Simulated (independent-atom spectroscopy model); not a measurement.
Model calculation of the angle-resolved photoelectron peak ratio of a uniform film on a substrate, with effective attenuation lengths from TPP-2M inelastic mean free paths (nominal band gaps) corrected for elastic scattering by the single-scattering albedo, Dirac-Hartree-Slater cross sections, magic-angle geometry in the dipole approximation. Angles are from the surface normal. Film Cu (8.19 g/cm³) on SiO₂ (2.2 g/cm³), photon energy 5414.7 eV, peaks Cu 2s (film) and Si 1s (substrate).

Attenuation lengths: 4.60 nm for the film peak in the film, 3.89 nm for the substrate peak in the film and 8.08 nm in the substrate.

Question: The model is R = R∞·[1 − exp(−d/(L_f cos θ))]/exp(−d/(L_s cos θ)), with L_f and L_s the lengths of the film and substrate peaks in the film, and R∞ = 1.461 the ratio of the two bulk signals. How thick is the film?

```csv
emission angle (°),film/substrate ratio
0,0.205
10,0.208
20,0.219
30,0.239
40,0.274
45,0.300
50,0.334
55,0.381
```

Answer: d = 0.59 nm. At normal emission 1 − exp(−d/L_f) = 0.120 and exp(−d/L_s) = 0.859, which gives R ≈ 0.205.
